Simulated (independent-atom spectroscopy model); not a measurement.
Simulated ion backscattering from a thin film (Rutherford cross sections with L'Ecuyer screening, mean atomic weights, no energy loss or resonances); ideal resolution, and atoms about as light as the ion give no peak. Conditions: 1 MeV ⁴He ions, scattering angle 165°.

Q: Which composition gives this spectrum?

```csv
energy (keV),relative intensity
256,0.15
569,3.0
901,100.0
```

In this model the signal per atom, relative to the largest, is 0.00764 for the peak at 256, 0.0501 for the peak at 569, 1.00 for the peak at 901.

A. Sm₁₀Si₃C₂
B. Sm₁₀Si₆C₃
C. Sm₅Si₃C
D. Sm₁₀Si₄C₃

A: C. Assignments: 256 C, 569 Si, 901 Sm. Intensity over signal per atom gives C 0.15/0.00764 ≈ 20, Si 3.0/0.0501 ≈ 60, Sm 100.0/1.00 ≈ 100, in the ratio 1 : 3 : 5.
